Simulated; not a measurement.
Question: Name crystals whose computed values (the unnamed program at the r²SCAN level (PAW)) fall in these windows: G_Hill (GPa) 100 to 120; B₀ by P(V) fit (GPa) 130 to 170; Θ_D (K) 400 to 500.

Answer: 

```json
[
 {"crystal": "GdN, rock salt", "G_Hill (GPa)": "113", "B₀ by P(V) fit (GPa)": "158", "Θ_D (K)": "463"}
]
```
Others may fit too.

Caveat: open 4f shells can settle in a state that is not the lowest. Spin orders computed, not proven ground states: GdN, rock salt ferromagnetic. The cell was relaxed under the symmetry of its start. No Hubbard U is applied. Scalar-relativistic: spin–orbit coupling is off unless named, which matters more the heavier the elements.

Potentials: the later of the program's two PAW sets.
